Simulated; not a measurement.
AlGa3N4 in space group P3m1 (No. 156; Pearson symbol hP8) under volume change, the unnamed program at the PBE level (PAW), shape and atoms relaxed at each volume.

| V (Å³/atom) | E − E(relaxed) (meV/atom) | P (GPa) | gap on the k-mesh (eV) |
|---|---|---|---|
| 10.447 | 60.9 | 20.51 | 2.77 |
| 10.791 | 25.6 | 12.56 | 2.56 |
| 11.136 | 6.1 | 5.79 | 2.34 |
| 11.480 | 0.0 | 0.01 | 2.14 |
| 11.825 | ___ | ___ | ___ |
| 12.169 | 20.7 | -9.13 | 1.75 |
| 12.513 | ___ | ___ | ___ |

Task: Some entries are withheld; supply them.

Result: 
- 11.825, E − E(relaxed) (meV/atom): 5.4
- 11.825, P (GPa): -4.92
- 11.825, gap on the k-mesh (eV): 1.94
- 12.513, E − E(relaxed) (meV/atom): 44.2
- 12.513, P (GPa): -12.70
- 12.513, gap on the k-mesh (eV): 1.57

Task: What does a third-order Birch–Murnaghan fit give for V₀, B₀ and B′?

Result: V₀ = 11.48 Å³/atom, B₀ = 177 GPa, B′ = 4.3.

Task: How does the gap respond to pressure near equilibrium?

Result: dE_g/d ln V ≈ -6.7 eV, so dE_g/dP = −(dE_g/d ln V)/B₀ ≈ 38 meV/GPa (for the gap sampled on this mesh).

The start of the workflow was typed in or built on a structure type; neither database checked (COD, Materials Project) lists it. Its standing as an ambient phase is unchecked. The PBE relaxation kept the symmetry of its start; its stability against distortions is not shown here. Scalar-relativistic: spin–orbit coupling is off unless named, which matters more the heavier the elements.

Potentials: the earlier of the program's two PAW sets.
